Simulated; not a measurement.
# Ba: stiffness from a series of strains

```yaml
crystal:
  lattice:
    - [-2.50000, 2.50000, 2.50000]
    - [2.50000, -2.50000, 2.50000]
    - [2.50000, 2.50000, -2.50000]
  atoms:
    - { symbol: Ba, position: [0.00000, 0.00000, 0.00000] }
```

Conventional cell: a = 5.000 Å, b = 5.000 Å, c = 5.000 Å, α = 90.00°, β = 90.00°, γ = 90.00°. Around Ba (atom 1) lie 8 Ba at 4.33 Å.

The cell is a measured one (Crystallography Open Database entry 9008528); the temperature and pressure of the measurement aren't taken into account, and nothing was relaxed.

No spin–orbit coupling, which matters for the heavy atoms here.

These are results of DFT, PBEsol, all-electron LAPW, scalar-relativistic, not measurements.

Settings: a Γ-centred 10×10×10 k mesh, Fermi–Dirac smearing of 0.05 eV, basis error target 0.5 meV/atom, no spin polarisation.

The strain is applied along the Cartesian axes of the cell as listed (γ is the engineering shear, twice εxy = εyz = εzx). Fractional coordinates are held (clamped ions).

σ is the change of stress from the unstrained cell, whose pressure is -0.60 GPa (positive in compression); in σ tension is positive, so slopes are stress–strain coefficients at that pressure. In a metal the k mesh adds noise.

Only quantities that a quadratic follows smoothly over the whole series are listed; rougher ones are left out.

```csv
γ,σxy (GPa)
-0.0200,-0.21
-0.0100,-0.10
0.0000,0.00
0.0200,0.19
```

Task: Fit the series and read off the stiffness at zero strain.

Result: Least-squares fits y = p0 + p1 x + p2 x² to the rows give σxy (GPa): p1 = 9.98, p2 = -27. So C44 (clamped ions) = 10 GPa.

Task: One run, at γ = 0.0100, is withheld. Predict its row.

Result: The fits give 0.10; the run gave 0.10.

Run times: 5 timed runs behind this took 4.3 to 6.6 s of wall time each (median 6.1 s), on one thread of Intel Xeon Platinum 8488C (Sapphire Rapids). Launch command: `dft run input.yaml --threads 1 --pin off --max-ram 3072MiB --backend cpu --events-out ev --progress --plain --runs-dir out`. The hosts were shared, so the times are rough. The program was a development build.
